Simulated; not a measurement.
A run. Input:

Input:
```yaml
crystal:
  lattice:
    - [3.4153142518, 0.0, 0.0]
    - [-1.7076571259, 2.9577489039, 0.0]
    - [0.0, 0.0, 5.7903015231]
  atoms:
    - { symbol: Ti, position: [0.0, 0.0, 0.0] }
    - { symbol: S, position: [0.3333333333, 0.6666666667, 0.242135714] }
    - { symbol: S, position: [0.6666666667, 0.3333333333, 0.757864286] }
kpoints:
  mp_grid: { grid: [9, 9, 5] }
hamiltonian:
  xc: r2scan
  dispersion: d4
  pseudopotentials: { paw: { folder: ./paw }, kind: paw }
scf:
  occupations: { method: fixed }
checkpoint: { read: static.run }
output: { bader: true, populations: true }
```

Output (shortened):

```
Pseudopotential: Ti, paw, valence charge 12
Pseudopotential: S, paw, valence charge 6
Functional definition: r2SCAN
Crystal: 3 atoms, lattice volume = 58.492 Å³
Basis set: ecut = 500 eV, 1497 PW (Γ), exchange–correlation on 100×100×180 points (64 copies of the dense FFT grid, shifted against one another)
Bands: 16, of which v1, the nominal top of the filled ones, is band 12 counted from 1 (11 counted from 0)
Symmetry: 12 space group operations
Space group: P-3m1 (ITA 164), of the structure as read, at distance tolerance 3.9e-5 Å
k-points: 50 of 405
Stability of the state it starts from, as read at its close in the unpolarized treatment …
iter 1 solved again at ethr=1.05e-6 eV; its pass at ethr=3.10e-3 eV (dr2=2.52e-4 eV) is discarded
SCF iter   1: F=—  HF=-4320.832261 eV  |F-HF|=—  |Δ(HF+E_count)|=         —  Δρ=2.80e-6  dr2=9.66e-9  dr2_τ=2.18e-10  ethr=1.05e-6  ⟨swp⟩=3.6  Hψ=6071  notcnv=0  defer=97
preconditioner: auto → none
SCF iter   2: F=—  HF=-4320.832263 eV  |F-HF|=—  |Δ(HF+E_count)|=   1.93e-6  Δρ=4.43e-6  dr2=4.06e-8  dr2_τ=8.72e-10  ethr=4.02e-11  ⟨swp⟩=8.7  Hψ=3857  notcnv=0
SCF iter   3: F=-4320.832263 eV  HF=-4320.832263 eV  |F-HF|=3.44e-9  |Δ(HF+E_count)|=   6.08e-9  Δρ=2.47e-6  dr2=4.23e-9  dr2_τ=2.59e-10  ethr=4.02e-11  ⟨swp⟩=1.0  Hψ=2100  notcnv=0
SCF 1 converged in 3 iterations: F = -4320.832263 eV  dr2 = 4.23e-9
SCF converged after 3 iterations
Free energy (F): -4320.832263 eV
Harris-Foulkes:  -4320.832263 eV  (|F-HF|=3.44e-9)
Internal energy: -4320.832263 eV  (E = F + TS)
E sigma→0 (E₀):  -4320.832263 eV
Fermi energy:    7.363558 eV
--- Per-component energies (eV) ---
  E_band       = -242.704095
  E_kinetic    = 490.065017
  E_local      = -1700.290503  (includes V_loc(G=0)·N_el)
  E_nonlocal   = 126.173801
  E_hartree    = 679.630833
  E_xc         = -281.145781
  E_vxc        = -340.093633  (∫ρ·V_xc dr)
  E_paw        = -2283.125654  (= ΣΔE_a)
  E_vpaw       = -196.642696  (= ΣTr[D̂ρ^β])
  E_aug_tail   = -0.000024  (compensation charges beyond the density's cutoff)
  E_vtau       = 18.820949  (kinetic-family band-sum trace: ∫τ·v_τ [+ j·A + Jᵃ·Aᵃ] dr)
  E_ewald      = -1351.334100
  E_disp       = -0.332861  (pairwise vdW)
  E_core_change = -0.472990  (= ΣΔE_core)
  E_smearing   =  0.000000  (= −TS)
  E_closure    =  0.000000  (closes the sum)
  Σ components = -4320.832263   (vs F -4320.832263, Δ=0.00e0)
  [band-id]    e_kinetic+e_local+e_nonlocal+2·e_hartree+e_vxc+e_vpaw+e_augmentation_tail+e_vtau = -242.705424   (vs E_band -242.704095, Δ=-1.33e-3)
--- Band table (eV; the first three rows and the last of 50) ---
  k-point 0: bands = ["-52.7469", "-27.9105", "-27.8603", "-27.8603", "-7.0083", "-5.2991", "1.9561", "4.3181", "4.3181", "7.1731", "7.3636", "7.3636", "7.9806", "7.9806", "8.5379", "11.0892"]
  k-point 1: bands = ["-52.7469", "-27.9105", "-27.8603", "-27.8603", "-6.9272", "-5.4453", "2.3051", "4.3292", "4.3292", "6.4301", "7.3163", "7.3163", "7.9766", "7.9766", "8.8405", "11.1701"]
  k-point 2: bands = ["-52.7469", "-27.9106", "-27.8603", "-27.8603", "-6.7566", "-5.7155", "3.1054", "4.3476", "4.3476", "5.2522", "7.2426", "7.2426", "7.9692", "7.9692", "9.0808", "11.3022"]
  k-point 49: bands = ["-52.7334", "-27.9511", "-27.9511", "-27.8800", "-5.0903", "-5.0903", "2.8634", "2.8634", "3.2758", "4.3752", "4.9771", "4.9771", "8.6981", "9.0923", "9.0923", "11.0374"]
--- Löwdin populations: 3 sites ---
  site symbol       q [e]
     0     Ti     11.1283
     1      S      6.3598
     2      S      6.3598
  spilling = 0.006339 (of n_electrons = 24.000000)
--- Bader charges: 3 sites ---
  site symbol  charge [e]  shift [e]
     0     Ti      1.8586     0.0048
     1      S     -0.9293     0.0024
     2      S     -0.9293     0.0024
  shift: an alarm, by how much a part of what the PAW files miss would move the charge. Where it is large, compare
  with a run on PAW files of another source; a small one proves nothing
  estimated error of the sums over rays = 5.1e-4 e
```

Cost: roughly 21 core-seconds on shared cores.

The r²SCAN+D4 relaxation kept the symmetry of its start; phonons on a q-mesh show no instability. No spin polarisation was allowed.

Potentials: the earlier of the program's two PAW sets.

The program is a plane-wave DFT code.
